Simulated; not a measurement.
MoSe$_{2}$ in space group P6_3/mmc (No. 194; Mo on 2c, Se on 4f) under volume change, DFT-r²SCAN+D4 with PAW potentials, shape and atoms relaxed at each volume.

```tsv
V (Å³/atom)	E − E(relaxed) (meV/atom)	P (GPa)	gap on the k-mesh (eV)
18.924	27.2	5.54	0.74
19.548	10.6	3.10	0.85
20.172	2.3	1.27	0.95
20.796	0.0	0.00	1.06
21.419	0.6	-0.65	1.11
22.043	4.3	-1.24	1.24
22.667	9.6	-1.44	1.33
```

### Question
What does a third-order Birch–Murnaghan fit give for V₀, B₀ and B′?

### Answer
V₀ = 20.84 Å³/atom, B₀ = 32.5 GPa, B′ = 13.3.

### Question
How does the gap respond to pressure near equilibrium?

### Answer
dE_g/d ln V ≈ 3.2 eV, so dE_g/dP = −(dE_g/d ln V)/B₀ ≈ -99 meV/GPa (for the gap sampled on this mesh).

Symmetry was held in the r²SCAN+D4 relaxation; of distortions, only those at the zone centre were tested. The run is not spin-polarised. Scalar-relativistic: spin–orbit coupling is off unless named, which matters more the heavier the elements.

Potentials: the later of the program's two PAW sets.
